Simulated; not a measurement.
Clean, relaxed (110) surface of Sn, space group Fd-3m (No. 227) (top face towards +c; atoms held fixed, by place in the list: 1, 2, 3, 4):

```yaml
crystal:
  lattice:
    - [4.62558, 0.00000, 0.00000]
    - [0.00000, 6.54156, 0.00000]
    - [0.00000, 0.00000, 23.93837]
  atoms:
    - { symbol: Sn, position: [0.50000, 0.00000, 0.35508] }
    - { symbol: Sn, position: [0.00000, 0.25000, 0.35508] }
    - { symbol: Sn, position: [0.00000, 0.50000, 0.45169] }
    - { symbol: Sn, position: [0.50000, 0.75000, 0.45169] }
    - { symbol: Sn, position: [0.50000, 0.99918, 0.55018] }
    - { symbol: Sn, position: [0.00000, 0.25082, 0.55018] }
    - { symbol: Sn, position: [0.00000, 0.50062, 0.64649] }
    - { symbol: Sn, position: [0.50000, 0.74938, 0.64649] }
```

These are results of an electronic-structure code, DFT PBEsol, scalar-relativistic, plane waves, PAW, not measurements. Plane waves to 420 eV, a k mesh through Γ of 6×5×1 on the computed 8-atom cell and Gaussian smearing (0.10 eV); no spin polarisation. The cell repeats along c with a dipole correction in the vacuum.

Br (atom) is adsorbed on the top face, one adsorbate per 30.3 Å², and relaxed from 3 starting sites (fractions of a and b). The adsorption energy is E(slab + adsorbate) − E(slab) − E(free adsorbate, spin-polarised where open-shell). Heights count from the highest slab atom after relaxation. Δφ is the top face's. Δp counts per cell along +c. Bonded neighbours lie within 1.25 times the sum of covalent radii (1.35 for H) and, on that scale, within 12 % of the closest. With the adsorbate the cell is lengthened along c to keep the vacuum.

```csv
start,ends at,E_ads (eV),height (Å),shortest contact,Δφ (eV),Δp (e·Å)
"top (Sn) at (0.00, 0.50)","(0.00, 0.22), 1 bonded neighbour (Sn)",-3.24,1.26,Br–Sn 2.58 Å,+0.92,-0.145
"hollow (Sn-Sn-Sn) at (0.00, 0.00)","(0.00, 0.22), 1 bonded neighbour (Sn)",-3.24,1.26,Br–Sn 2.57 Å,+0.92,-0.146
"bridge (Sn-Sn) at (0.75, 0.13)","(0.75, 0.12), 2 bonded neighbours (Sn)",-3.08,1.20,Br–Sn 2.87 Å,+0.62,-0.090
```


Each end is the local minimum or symmetric point that its start leads to. The slab is only 6.9 Å thick, so the energies aren't converged with thickness.

Spin polarisation was left out, and a magnetic state may lie lower.

Wall time of the runs, where recorded: PBEsol cell relaxation (2 atoms), 22 s on one thread; PBEsol single point, 2.9 min on one thread; PBEsol relaxation (4 runs, 8 to 9 atoms), 68 s to 6.3 min each on 2 threads. They ran on various Arm Neoverse and Intel Xeon processors (where recorded). Launch command of the longest: `dft run input.yaml --threads 2 --pin off --max-ram 5120MiB --backend cpu --events-out ev --progress --plain --runs-dir out`. The times give a sense of scale, and aren't a controlled comparison. Some hosts were shared with other jobs. The program was a development build.
